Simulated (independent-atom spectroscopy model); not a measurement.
Electron backscattering and penetration of Ba₂Ce₂O₅

Material: Ba₂Ce₂O₅, density 5.986 g/cm³ (from a DFT-relaxed cell). Monte Carlo simulation with 6000 electron tracks, free-atom Dirac elastic cross sections and the Joy-Luo stopping power; no straggling, secondaries or channelling.

Beam tilt 30° from the normal.

```
beam (keV)  backscatter coefficient  mean exit energy / beam energy  depth holding 99 % of tracks (nm)  median deposition depth (nm)  radius holding 90 % of exits (nm)
         2                     0.38                            0.72                                 49                            14                                 24
        20                     0.42                            0.75                               1500                           440                                870
        25                     0.43                            0.75                               2200                           630                               1200
```

Run: 1.9 s of CPU time on 1 thread of Intel(R) Xeon(R) Processor @ 2.60GHz (shared host), peak memory 0.87 GiB.
